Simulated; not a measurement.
Data:

TiSeS:
```yaml
crystal:
  lattice:
    - [3.48020, 0.00000, 0.00000]
    - [-1.74010, 3.01394, 0.00000]
    - [0.00000, 0.00000, 6.71073]
  atoms:
    - { symbol: Ti, position: [0.33333, 0.66667, 0.98581] }
    - { symbol: Se, position: [0.66667, 0.33333, 0.22743] }
    - { symbol: S, position: [0.00000, 0.00000, 0.78676] }
```

This is the PBE-relaxed structure.

Task: All from PBE in a plane-wave PAW code, unless another level is named. Give the electronic character.

Result: metallic (no gap).

Task: Next, the formation energy from the elements (no fitted shifts)?

Result: -1.22 eV/atom.

Task: Next, the density of states at the Fermi level?

Result: 0.22 states/eV per atom (mean over ±0.08 eV).

Space group P3m1. The workflow started from a Materials Project entry (that database holds measured and hypothetical structures alike); the Crystallography Open Database copy checked does not list it. Whether it is the stable phase at ambient conditions was not checked. Symmetry was held in the PBE relaxation; its stability against distortions is not shown here. No spin polarisation was allowed. A crystal of weakly bound layers computed without a dispersion correction: the cell and the soft elastic constants depend strongly on that. The references are the lowest solids computed at this level, not always the standard phases. Spin–orbit coupling is left out wherever it is not named.

Potentials: the earlier of the program's two PAW sets.
